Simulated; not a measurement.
GaN with Pb replacing Ga: gradients before and after relaxing the atoms

Start: a supercell of GaN (wurtzite type, P6_3mc) built from an entry of the Crystallography Open Database (COD) (the entry's cell lengths or inner coordinates differ somewhat from later room-temperature determinations), with all atoms left at the host's positions.

```cif
data_Ga15PbN16
_symmetry_space_group_name_H-M 'P3m1'
_symmetry_Int_Tables_number 156
_cell_length_a 6.3600
_cell_length_b 6.3600
_cell_length_c 10.3320
_cell_angle_alpha 90.000
_cell_angle_beta 90.000
_cell_angle_gamma 120.000
loop_
_atom_site_label
_atom_site_type_symbol
_atom_site_symmetry_multiplicity
_atom_site_Wyckoff_symbol
_atom_site_fract_x
_atom_site_fract_y
_atom_site_fract_z
Pb Pb 1 a 0.0000 0.0000 0.0000
Ga2 Ga 1 a 0.0000 0.0000 0.5000
Ga3 Ga 3 d 0.0000 0.5000 0.0000
Ga4 Ga 3 d 0.0000 0.5000 0.5000
Ga9 Ga 3 d 0.1667 0.8333 0.2500
Ga10 Ga 3 d 0.1667 0.8333 0.7500
Ga15 Ga 1 c 0.6667 0.3333 0.2500
Ga16 Ga 1 c 0.6667 0.3333 0.7500
N17 N 1 a 0.0000 0.0000 0.1875
N18 N 1 a 0.0000 0.0000 0.6875
N19 N 3 d 0.0000 0.5000 0.1875
N20 N 3 d 0.0000 0.5000 0.6875
N25 N 3 d 0.1667 0.8333 0.4375
N26 N 3 d 0.1667 0.8333 0.9375
N31 N 1 c 0.6667 0.3333 0.4375
N32 N 1 c 0.6667 0.3333 0.9375
```

One atom of each set is listed.

All values are calculated (DFT, PBE, plane waves and PAW, scalar-relativistic, 420 eV cutoff, Γ-centred 4×4×2 k-points, Fermi–Dirac smearing 0.01 eV, cell charge -1), not measured.

The largest force at the start is 5.9 eV/Å. Relaxing the ions at fixed cell moves them by 0.833 Å at most (atom 17, N) and 0.183 Å rms.

| site | moved (Å) | first shell before | first shell after | V_zz before (10²¹ V/m²) | η before |
| --- | --- | --- | --- | --- | --- |
| Pb | 0.206 | 4 N at 1.94–1.95 Å | 4 N at 2.22–2.56 Å | -2.41 | 0.00 |
| Ga2 | 0.225 | 4 N at 1.94–1.95 Å | 5 N at 1.95–2.17 Å | -0.047 | 0.00 |
| Ga3 | 0.073 | 4 N at 1.94–1.95 Å | 4 N at 1.90–1.97 Å | -0.70 | 0.46 |
| Ga4 | 0.025 | 4 N at 1.94–1.95 Å | 4 N at 1.89–1.95 Å | -0.12 | 0.40 |
| Ga9 | 0.094 | 4 N at 1.94–1.95 Å | 4 N at 1.89–1.96 Å | 0.56 | 0.83 |
| Ga10 | 0.113 | 4 N at 1.94–1.95 Å | 4 N at 1.90–1.94 Å | 0.33 | 0.43 |
| Ga15 | 0.062 | 4 N at 1.94–1.95 Å | 4 N at 1.95 Å | -0.55 | 0.00 |
| N17 | 0.833 | 1 Pb at 1.94 Å, 3 Ga at 1.95 Å | 4 Ga at 1.89–2.17 Å; also 1 Pb at 2.56 Å | 0.54 | 0.00 |
| N18 | 0.109 | 4 Ga at 1.94–1.95 Å | 4 Ga at 1.94–2.05 Å | 0.043 | 0.00 |
| N19 | 0.036 | 4 Ga at 1.94–1.95 Å | 4 Ga at 1.95–1.97 Å | 0.072 | 0.70 |
| N20 | 0.040 | 4 Ga at 1.94–1.95 Å | 4 Ga at 1.91–1.94 Å | 0.055 | 0.40 |
| N25 | 0.122 | 4 Ga at 1.94–1.95 Å | 4 Ga at 1.89–1.95 Å | 0.20 | 0.12 |
| N26 | 0.211 | 3 Ga at 1.94–1.95 Å, 1 Pb at 1.95 Å | 3 Ga at 1.90 Å, 1 Pb at 2.22 Å | 0.55 | 0.02 |

**Question.** What are V_zz and η after the relaxation?

**Answer.** 

```csv
site,V_zz after,η after,change of V_zz
Pb,-12.53,0.00,-10.12
Ga2,1.46,0.00,+1.51
Ga3,3.98,0.40,+4.68
Ga4,1.53,0.42,–
Ga9,-4.61,0.17,–
Ga10,-2.58,0.75,-2.91
Ga15,0.32,0.00,+0.87
N17,-5.63,0.00,-6.17
N18,-0.71,0.00,-0.75
N19,0.32,0.51,–
N20,-0.66,0.39,-0.72
N25,-2.07,0.27,–
N26,-2.32,0.08,-2.87
```

The largest change of V_zz along a kept axis is on Pb, from -2.41 to -12.53. Small gradients that grow severalfold: Ga10 (0.33 to -2.58), N25 (0.20 to -2.07), Ga4 (-0.12 to 1.53), Ga2 (-0.047 to 1.46). On Ga3, Ga10 V_xx and V_yy change places (or their axes turn by over 50°), so the two values of η hide a larger change. V_zz changes sign on Ga3 (axis turned by 13°), Ga15 (same axis), N26 (same axis), N17 (same axis), Ga10 (axis turned by 31°), N20 (axis turned by 39°), Ga2 (same axis), N18 (same axis). On Ga9, N25, Ga4, N19 the largest principal value lies along another axis in the second run, so the two V_zz can't be compared directly. The table leaves out 3 of the 16 sites, with |V_zz| up to 0.48; their tensors move by 0.46 at most along any direction. The statements above cover all sites. The electronic state changes along with the positions (a gap opens), so the changes aren't those of geometry alone. The host's own positions weren't relaxed first, so part of the change far from the defect can be the host's relaxation.

The defect repeats with the cell of 32 atoms, so it feels its images: sites between two images don't show the values beside a lone defect, and zeros or small values of η there can come from the images' arrangement. Ga and N carry a gradient in the pure host already, so the values there aren't the defect's effect alone. A uniform background compensates the cell's charge. Spin–orbit coupling is left out, which by the program's warning shifts gradients at and beside heavy atoms such as Pb by some per cent, and by up to a factor of two.
Before: The run isn't spin-polarised, and a state with spin may lie lower. The defect cell has no gap above 0.1 eV on its mesh, so the values can hang on the smearing and the k-mesh. The cell keeps the host's lattice, where the PBE pressure is 18 GPa (in a charged cell this depends on the convention for the mean potential). The neighbours have not yet relaxed around the defect (largest force 5.9 eV/Å), so the values at and beside it are those of a strained start, not of the defect in a real crystal.
After: The relaxation keeps the site symmetry 3m of the start, so the impurity can move only along its axis; a start off the site could end lower. With a gap of 0.6 eV on this mesh, small gradients can still move by 0.1 × 10²¹ V/m² or more as the k-mesh gets denser. The cell keeps the host's lattice, where the PBE pressure is 14 GPa (in a charged cell this depends on the convention for the mean potential).

Of two timed runs behind this (inputs of 32 atoms), the shorter took 88 s of wall time and the longer 7.9 min, on one thread of Arm Neoverse V2. Launch command: `dft run input.yaml --threads 1 --pin off --max-ram 3072MiB --backend cpu --events-out ev --progress --plain --runs-dir out`. The machines were shared with other jobs. The program was a development build.
